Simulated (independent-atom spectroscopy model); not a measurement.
Simulated microprobe data: single-scattering Monte Carlo (8000 tracks, Dirac elastic cross sections, Joy-Luo stopping), k-ratios against notional pure-element standards, absorption on the way out, no fluorescence or Coster-Kronig feeding. H to Be give no line.

Q: At 15 keV and take-off angle 40° a compound of density 5.722 g/cm³ gives the k-ratios Na Kα 0.0933, Hg Mα 0.789. It holds only these elements. What is its simplest formula?

A: The composition follows by iterating the matrix correction: Na₃Hg₂, with mass fractions Na 14.7 %, Hg 85.3 %. The matrix corrections, mass fraction over k-ratio, are Na 1.57, Hg 1.08; the escaping fractions of the generated X-rays are Na 0.40, Hg 0.77.

Run: 0.53 s of CPU time on 1 thread of Intel(R) Xeon(R) Processor @ 2.60GHz (shared host), peak memory 0.87 GiB. The time includes the standards where they had not yet been cached.
